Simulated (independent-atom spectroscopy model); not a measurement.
Calculated for a thin film: kinematic factor at the mean atomic weight, Rutherford cross section in the laboratory frame with L'Ecuyer screening, area = atoms × cross section. Energy loss, isotope splitting and nuclear resonances are left out, resolution is ideal, and atoms about as light as the ion give no peak. Conditions: 2.3 MeV ⁴He ions, scattering angle 170°.

Question: Which composition gives this spectrum?

```tsv
energy (keV)	relative intensity
491	0.93
1971	100.0
2079	50.4
```

In this model the signal per atom, relative to the largest, is 0.00462 for the peak at 491, 0.496 for the peak at 1971, 1.00 for the peak at 2079.

A. Gd₂B₃Rh₃
B. GdB₂Rh₃
C. GdBRh₃
D. GdB₄Rh₄

Answer: D. Assignments: 491 B, 1971 Rh, 2079 Gd. Intensity over signal per atom gives B 0.93/0.00462 ≈ 200, Rh 100.0/0.496 ≈ 200, Gd 50.4/1.00 ≈ 50, in the ratio 4 : 4 : 1.
